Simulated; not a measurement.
Input:

SnS:
Space group Pnma (No. 62); a = 10.987 Å, b = 3.953 Å, c = 4.187 Å, α = β = γ = 90.00°

```json
[
 {"atom": "Sn", "site": "4c", "symmetry": ".m.", "x": "0.1179", "y": "0.2500", "z": "0.1098"},
 {"atom": "S", "site": "4c", "symmetry": ".m.", "x": "0.3539", "y": "0.2500", "z": "0.0263"}
]
```

This is the LDA-relaxed structure.

All from the unnamed program at the LDA level (PAW), unless another level is named. Predict the Bader charges.

Sn +0.92, S -0.92 e.

The cell was relaxed with LDA under the symmetry of its start. A crystal of weakly bound layers computed without a dispersion correction: the cell and the soft elastic constants depend strongly on that. Spin–orbit coupling is left out wherever it is not named.

Potentials: the later of the program's two PAW sets.
